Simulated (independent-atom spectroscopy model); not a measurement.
Simulated ion backscattering from a thin film (Rutherford cross sections with L'Ecuyer screening, mean atomic weights, no energy loss or resonances); ideal resolution, and atoms about as light as the ion give no peak. Conditions: 2 MeV ⁴He ions, scattering angle 165°.

Task: Every element of the compound shows at least one peak. Which elements are present, and in what ratio?

```csv
energy (keV),relative intensity
862,16.4
1335,13.0
1529,28.6
1663,100.0
```

In this model the signal per atom, relative to the largest, is 0.0547 for the peak at 862, 0.260 for the peak at 1335, 0.571 for the peak at 1529, 1.00 for the peak at 1663.

Result: KRb₂NiF₆. Assignments: 862 F, 1335 K, 1529 Ni, 1663 Rb. Intensity over signal per atom gives F 16.4/0.0547 ≈ 300, K 13.0/0.260 ≈ 50, Ni 28.6/0.571 ≈ 50, Rb 100.0/1.00 ≈ 100, in the ratio 6 : 1 : 1 : 2.
